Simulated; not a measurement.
**Phonons of AuCu3-type ThTl3**

The computed numbers are results of r²SCAN, scalar-relativistic (no spin polarisation) in a plane-wave PAW code at 500 eV, Gaussian smearing of 0.15 eV. The datasets are the program's generated set soft_2.

```xyz
4
Lattice="4.8040 0.0000 0.0000 0.0000 4.8040 0.0000 0.0000 0.0000 4.8040" Properties=species:S:1:pos:R:3 pbc="T T T"
Th    0.0000    0.0000    0.0000
Tl    0.0000    2.4020    2.4020
Tl    2.4020    2.4020    0.0000
Tl    2.4020    0.0000    2.4020
```

The start was a prototype's sites filled with these elements; the Crystallography Open Database holds the compound in this structure.

Force constants come from finite displacements in a 2×2×2 supercell (the unit cell's 8×8×8 k-mesh, folded to it); the long-range dipole term is not included. Points in reciprocal vectors of this cell: Γ = (0.000, 0.000, 0.000), X = (0.000, 0.500, 0.000), M = (0.500, 0.500, 0.000), R = (0.500, 0.500, 0.500).

Q: Is the structure dynamically stable along this path, and where does the spectrum end?

A: Yes: no branch is imaginary beyond numerical noise. The highest frequency is 114 cm⁻¹, at R. Points that don't fit the supercell are interpolated.

Frequencies at the named points (cm⁻¹, imaginary ones negative):
| point | ω (cm⁻¹) |
| --- | --- |
| Γ | 0 0 0 56 56 56 68 68 68 109 109 109 |
| X | 47 47 48 48 64 70 76 80 80 80 94 94 |
| M | 38 49 49 49 61 73 74 74 80 89 97 97 |
| R | 37 37 51 51 51 53 53 53 88 114 114 114 |

Q: What does the harmonic approximation give for the vibrational free energy, entropy and heat capacity?

A: Zero-point energy 12.7 meV/atom.
```
T (K)  F_vib (meV/atom)  S (J/K per mole of atoms)  C_V (J/K per mole of atoms)
  100              -0.9                       27.9                         22.9
  200             -39.3                       44.4                         24.4
  300             -90.8                       54.4                         24.7
  400            -151.1                       61.5                         24.8
  500            -217.8                       67.1                         24.9
  600            -289.7                       71.6                         24.9
  700            -366.0                       75.4                         24.9
  800            -445.9                       78.8                         24.9
  900            -529.1                       81.7                         24.9
 1000            -615.2                       84.3                         24.9
```

The highest mode, 114 cm⁻¹, is worth 160 K. At 300 K the heat capacity has reached 99 % of the classical limit 3R = 24.9 J/K per mole of atoms, since all modes lie under k_BT.

The crystal is a metal or nearly so; low and unstable modes depend on mesh and smearing.

Run time: 9.4 min on 4 threads of Arm Neoverse V2, on a shared host, peak memory 6.8 GiB.

These numbers lack spin–orbit coupling.
